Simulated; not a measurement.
The relaxed structure here is a generated cell of Sn2Pt: the first start was made by placing the elements on the sites of a structure type, and the end was not matched to a known phase here, so it may be hypothetical.

A relaxed structure of Sn₂Pt. Computed with PBE (plane waves to 420 eV, PAW, scalar-relativistic).

```cif
data_Pt2Sn4
_chemical_formula_sum 'Sn4 Pt2'
_space_group_name_H-M_alt 'P 1'
_space_group_IT_number 1
_cell_length_a 5.91098
_cell_length_b 5.91098
_cell_length_c 5.91098
_cell_angle_alpha 60.000
_cell_angle_beta 60.000
_cell_angle_gamma 60.000
loop_
_space_group_symop_operation_xyz
  'x, y, z'
loop_
_atom_site_label
_atom_site_type_symbol
_atom_site_fract_x
_atom_site_fract_y
_atom_site_fract_z
_atom_site_occupancy
Sn1 Sn 0.62500 0.62500 0.62500 1
Sn2 Sn 0.12500 0.62500 0.62500 1
Sn3 Sn 0.62500 0.12500 0.62500 1
Sn4 Sn 0.62500 0.62500 0.12500 1
Pt1 Pt 0.25000 0.25000 0.25000 1
Pt2 Pt 0.00000 0.00000 0.00000 1
```

Task: Find the space group and the Wyckoff positions (tolerance 0.01 Å).

Result: Space group Fd-3m, origin choice 1 (No. 227); a = 8.359 Å, b = 8.359 Å, c = 8.359 Å, α = 90.00°, β = 90.00°, γ = 90.00°

```tsv
atom	site	symmetry	x	y	z
Sn	16c	.-3m	0.1250	0.1250	0.1250
Pt	8b	-43m	0.5000	0.5000	0.5000
```

The origin here is shifted by (1/2, 1/2, 1/2) from that of the CIF. Without the shift the same structure has Sn on 16d and Pt on 8a, which is equally valid.

This is the cubic Laves (MgCu2 type).

Task: Give the shortest distances between elements (the closest pairs, up to four, under 3.6 Å).

Result: Sn–Sn 2.96 Å; Pt–Sn 3.47 Å.

The volume per atom comes out as 24.34 Å³ and the band gap comes out as zero (metallic). The density of states at the Fermi level is about 0.53 states/eV/atom (0.05 eV Fermi–Dirac broadening, 10×10×10 k-mesh).

The run was not spin-polarised, so magnetism was not tested.

The run could not lose the symmetry of its start, so the end can be a saddle point.

All atoms sit on sites fixed by symmetry, so only the cell could relax.
